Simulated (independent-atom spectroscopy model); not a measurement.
X-ray reflectivity of Pt / SiO₂

Simulated: specular X-ray reflectivity by Parratt recursion with Névot-Croce roughness and Henke factors; no beam divergence or background; θ is the grazing angle of incidence, not 2θ. Photon energy 17479.3 eV; layers from the top.

```csv
layer,density (g/cm³),thickness (nm),roughness of its top (nm)
Pt,20.62,6.23,0.57
SiO₂,2.2,substrate,0.94
```

(θ (°), log₁₀ R): (0.100, -0.04), (0.150, -0.08), (0.200, -0.15), (0.250, -0.30), (0.300, -0.61), (0.350, -1.20), (0.400, -2.19), (0.450, -2.46), (0.500, -2.28), (0.550, -2.41), (0.600, -2.75), (0.650, -3.23), (0.700, -3.64), (0.750, -3.73), (0.800, -3.80), (0.850, -3.97), (0.900, -4.24), (0.950, -4.54), (1.000, -4.80), (1.050, -5.01), (1.100, -5.20), (1.150, -5.41), (1.200, -5.65), (1.250, -5.91), (1.300, -6.16), (1.350, -6.40), (1.400, -6.65), (1.450, -6.90), (1.500, -7.16), (1.550, -7.42), (1.600, -7.69), (1.650, -7.96), (1.700, -8.24), (1.750, -8.52), (1.800, -8.81)

The reflectivity stays below one half from 0.3° on. Away from its ends the grid shows 1 minimum deeper than 0.02 in log₁₀ R, and log₁₀ R is -8.8 at 1.8°.
